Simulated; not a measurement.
Rb2NaFeF6 in space group Fm-3m (No. 225; Rb on 8c, Na on 4b, Fe on 4a, F on 24e) at seven volumes, plane-wave PAW r²SCAN, atoms relaxed at each in a fixed cubic cell. One row is withheld.

```tsv
V (Å³/atom)	P (GPa)	gap on the k-mesh (eV)
13.670	5.89	2.74
14.121	?	?
14.571	1.60	2.79
15.022	0.01	2.81
15.473	-1.29	2.83
15.923	-2.34	2.85
16.374	-3.23	2.86
```

Task: Fit the shown pressures and predict the withheld one.

Result: P = (3/2)B₀(x^(7/2) − x^(5/2))[1 + (3/4)(B′ − 4)(x − 1)] with x = (V₀/V)^(2/3). Least squares on the six rows gives V₀ = 15.026 Å³/atom, B₀ = 47.8 GPa, B′ = 5.61. At V = 14.121, x = 1.0423 and P = 3.53 GPa. The run itself gave 3.55 GPa.

Task: Do the same for the gap.

Result: A parabola in y = ln(V/V₀) gives E_g = 2.81 + (0.7)y + (-1)y² eV, with coefficients rounded for print; at y = -0.0621 the unrounded fit gives 2.77 eV. The run gave 2.77 eV.

The first step of the workflow began from a Materials Project structure, measured or hypothetical; the Crystallography Open Database files this formula in space group No. 225, but the cells were not matched. Its standing as an ambient phase is unchecked. The cell was relaxed with r²SCAN under the symmetry of its start; its stability against distortions is not shown here. Magnetic state: ferromagnetic, chosen from 3 collinear starts compared on coarse meshes (ties went to the first, and starts can fall back to one state), not a proven ground state. Fe³⁺ is high-spin d⁵, with each d orbital singly filled. No Hubbard U is applied. Spin–orbit coupling is left out wherever it is not named.

Potentials: the later of the program's two PAW sets.
